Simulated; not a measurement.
Cu$_{3}$Sb (P6/mmm), relaxed and computed with several functionals (plane waves, PAW).

```
functional  a (Å)  c (Å)  V (Å³/atom)  ΔH_f (eV/atom)  B₀ by P(V) fit (GPa)
----------  -----  -----  -----------  --------------  --------------------
PBE         4.533  4.946        22.01            0.42                  56.1
PBEsol      4.447  4.856        20.79            0.52                  69.2
r²SCAN          ?      ?            ?               ?                     ?
```

Complete the blanks.


- r²SCAN, a (Å): 4.479
- r²SCAN, c (Å): 4.889
- r²SCAN, V (Å³/atom): 21.24
- r²SCAN, ΔH_f (eV/atom): 0.45
- r²SCAN, B₀ by P(V) fit (GPa): 66.3

Typed or built starts, not in the databases checked: Cu3Sb, P6/mmm (Sb on 1a, Cu on 1b, Cu on 2c). Unstable at this level: Cu3Sb, P6/mmm (Sb on 1a, Cu on 1b, Cu on 2c) with PBEsol. All cells were relaxed under the symmetry of their starts (and spin orders); stability against distortions was not tested throughout. Rows with no word on spin ran without spin polarisation. Scalar-relativistic: spin–orbit coupling is off unless named, which matters more the heavier the elements.

Potentials: the earlier of the program's two PAW sets. The files were generated under PBE; for other functionals the program regenerates the frozen cores, and for LDA and PBEsol the local potential too.

The program is a plane-wave DFT code.

Formation energies count from the lowest solids of the elements computed at the same level, not from gases.
